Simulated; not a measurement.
An unreduced description of a crystal follows.

```yaml
crystal:
  lattice:
    - [-5.23158, -2.61579, -2.61579]
    - [-5.23158, 0.00000, 0.00000]
    - [2.61579, 2.61579, 0.00000]
  atoms:
    - { symbol: Cu, position: [0.24907, 0.76435, 0.05164] }
    - { symbol: Cu, position: [0.74907, 0.01435, 0.05164] }
```

Find the space group, the conventional cell and the occupied Wyckoff positions.

Cubic, point group m-3m, Pearson symbol cF8, diamond structure; the primitive cell holds 2 atoms. Sites, in one of the equivalent choices of origin:

Space group Fd-3m, origin choice 1 (No. 227); a = b = c = 5.232 Å, α = β = γ = 90.00°

| atom | site | symmetry | x | y | z |
|---|---|---|---|---|---|
| Cu | 8a | -43m | 0.0000 | 0.0000 | 0.0000 |

Relaxed structure: PBEsol, not spin-polarised, no dispersion term. These elements were put into this structure type; it need not be a real phase. Analysis: spglib and pymatgen, 0.01 Å.
